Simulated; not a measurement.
SrZrO3 (cubic perovskite)

```yaml
crystal:
  lattice:
    - [4.09575, 0.00000, 0.00000]
    - [0.00000, 4.09575, 0.00000]
    - [0.00000, 0.00000, 4.09575]
  atoms:
    - { symbol: Sr, position: [0.50000, 0.50000, 0.50000] }
    - { symbol: Zr, position: [0.00000, 0.00000, 0.00000] }
    - { symbol: O, position: [0.00000, 0.50000, 0.00000] }
    - { symbol: O, position: [0.50000, 0.00000, 0.00000] }
    - { symbol: O, position: [0.00000, 0.00000, 0.50000] }
```

Calculation: LDA (plane waves to 420 eV, PAW, scalar-relativistic). DFPT wavenumbers on a 6×6×6 k mesh, in cm⁻¹; i marks imaginary ones, q is in fractions of the reciprocal vectors of the cell shown, and the three acoustic modes at Γ are left out. The non-analytic (LO-TO) term is not included, so polar modes at Γ have their transverse values. The program warned that its band solver left a few bands short of their tolerance. SrZrO3 is run without spin polarisation. SrZrO3 was relaxed with its symmetry unable to fall. This is a high-temperature form of SrZrO3.

Problem. Does any mode at Γ, X = (0.5, 0.0, 0.0), M = (0.5, 0.5, 0.0), R = (0.5, 0.5, 0.5) come out imaginary?

Solution. Unstable at this level: the lowest mode is 195i cm⁻¹ at R = (0.5, 0.5, 0.5).

Problem. Predict the phonon wavenumbers at Γ, X = (0.5, 0.0, 0.0), M = (0.5, 0.5, 0.0), R = (0.5, 0.5, 0.5).

Solution. 
| q | wavenumbers (cm⁻¹) |
|---|---|
| Γ | 96i (×3), 52 (×3), 192 (×3), 595 (×3) |
| X = (0.5, 0.0, 0.0) | 27 (×2), 38 (×2), 131, 141, 159 (×2), 215, 223 (×2), 411, 589 (×2), 806 |
| M = (0.5, 0.5, 0.0) | 183i, 66i (×2), 60, 137, 180 (×2), 222 (×2), 362 (×2), 374, 582, 644, 848 |
| R = (0.5, 0.5, 0.5) | 195i (×3), 54 (×3), 326 (×3), 352 (×3), 634 (×2), 877 |
